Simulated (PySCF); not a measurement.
A molecule has these computed properties:

- orbital gap (PBE0/def2-TZVPD, PySCF; gas phase, geometry B3LYP-D3(BJ)/def2-TZVP) = 5.99 eV
- orbital gap (M06-2X/def2-TZVPD, PySCF; gas phase, geometry B3LYP-D3(BJ)/def2-TZVP) = 8.00 eV
- highest occupied level (M06-2X/def2-TZVPD, PySCF; gas phase, geometry B3LYP-D3(BJ)/def2-TZVP) = -16.38 eV
- highest occupied level (HF/def2-TZVPD, PySCF; gas phase, geometry B3LYP-D3(BJ)/def2-TZVP) = -17.78 eV
- highest occupied level (ωB97X/def2-TZVPD, PySCF; gas phase, geometry B3LYP-D3(BJ)/def2-TZVP) = -17.60 eV
- mean static polarisability (PBE0/def2-TZVPD, PySCF; gas phase, geometry B3LYP-D3(BJ)/def2-TZVP) = 41.4 bohr³
- mean static polarisability (ωB97X/def2-TZVPD, PySCF; gas phase, geometry B3LYP-D3(BJ)/def2-TZVP) = 41.1 bohr³
- orbital gap (ωB97X/def2-TZVPD, PySCF; gas phase, geometry B3LYP-D3(BJ)/def2-TZVP) = 10.27 eV
- mean static polarisability (HF/def2-TZVPD, PySCF; gas phase, geometry B3LYP-D3(BJ)/def2-TZVP) = 41.0 bohr³

To which candidate do these values belong?
(A) BrGe+ (SMILES [Ge+][Br])
(B) BrHg+ (SMILES [Br][Hg+])
(C) Br2 (SMILES BrBr)
(D) H3Ge+ (SMILES [GeH3+])

A, BrGe+ (SMILES [Ge+][Br]). The others differ: Br2 (SMILES BrBr) has highest occupied level -10.51 eV (ωB97X/def2-TZVPD, PySCF; gas phase, geometry PBE-D3(BJ)/def2-TZVP) and orbital gap 8.94 eV (ωB97X/def2-TZVPD, PySCF; gas phase, geometry PBE-D3(BJ)/def2-TZVP); H3Ge+ (SMILES [GeH3+]) has mean static polarisability 22.4 bohr³ (ωB97X/def2-TZVPD, PySCF; gas phase, geometry r2SCAN-D4/def2-TZVPD) and orbital gap 11.89 eV (ωB97X/def2-TZVPD, PySCF; gas phase, geometry r2SCAN-D4/def2-TZVPD); BrHg+ (SMILES [Br][Hg+]) has orbital gap 3.18 eV (PBE0/def2-TZVPD, PySCF; gas phase, geometry r2SCAN-D4/def2-TZVP) and orbital gap 7.54 eV (ωB97X/def2-TZVPD, PySCF; gas phase, geometry r2SCAN-D4/def2-TZVP).
